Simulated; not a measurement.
BaO (rock salt, space group No. 225), the unnamed program at the r²SCAN level (PAW): ε∞ = 3.88, cell volume 42.59 Å³. Infrared-active transverse modes:

```tsv
ω_TO (cm⁻¹)	oscillator strength S_xx (e²/amu)
103.0	0.5128
```

Q: Compute the static dielectric constant.

A: Each mode adds (4.921e7/V) S/ω²: 55.82. So ε0 = 59.7.

Q: What LO frequency does the Lyddane–Sachs–Teller relation give?

A: ω_LO = ω_TO √(ε0/ε∞) = 404 cm⁻¹.

Space group Fm-3m (rock salt). The cell was relaxed with r²SCAN under the symmetry of its start. Spin–orbit coupling is left out wherever it is not named.

Potentials: the earlier of the program's two PAW sets. The files were generated under PBE; for other functionals the program regenerates the frozen cores, and for LDA and PBEsol the local potential too.
